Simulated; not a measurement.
TlI in space group Cmcm (No. 63; Tl on 4c, I on 4c), PBE (plane waves, PAW). The conduction-band minimum lies on the Σ0–Γ line, 19 % of the way from Σ0, with 2 equivalent valleys. Second derivatives d²E/dk² of the lowest band at one valley (eV·Å²), along Cartesian directions:

```tsv
direction	d²E/dk²
[100]	22.76
[010]	26.76
[001]	27.51
[110]	24.80
[101]	25.10
[011]	27.15
```

Find the principal effective masses, the density-of-states mass and the conductivity mass.

Off-diagonal terms follow from H_xy = H[110] − (H_xx + H_yy)/2, and m*/mₑ = 7.620 eV·Å² over each eigenvalue: 0.28, 0.28, 0.33. One valley's DOS mass (m₁m₂m₃)^(1/3) = 0.30, conductivity mass 3/(Σ 1/mᵢ) = 0.30 mₑ.

What effective density of states Nc follows at 300 K for parabolic valleys?

Nc = 2.509e19 × 2 × (0.30)^(3/2) ≈ 8.2e18 cm⁻³.

The workflow started from a Materials Project entry (that database holds measured and hypothetical structures alike); the Crystallography Open Database files this formula in space group No. 63, but the cells were not matched. Whether it is the stable phase at ambient conditions was not checked. The PBE relaxation kept the symmetry of its start; whether a distortion lowers the energy is not shown. A crystal of weakly bound layers computed without a dispersion correction: the cell and the soft elastic constants depend strongly on that. Scalar-relativistic: spin–orbit coupling is off unless named, which matters more the heavier the elements.

Potentials: the later of the program's two PAW sets.

Edges and masses are those of Kohn–Sham bands, whose gap is no quasiparticle gap.
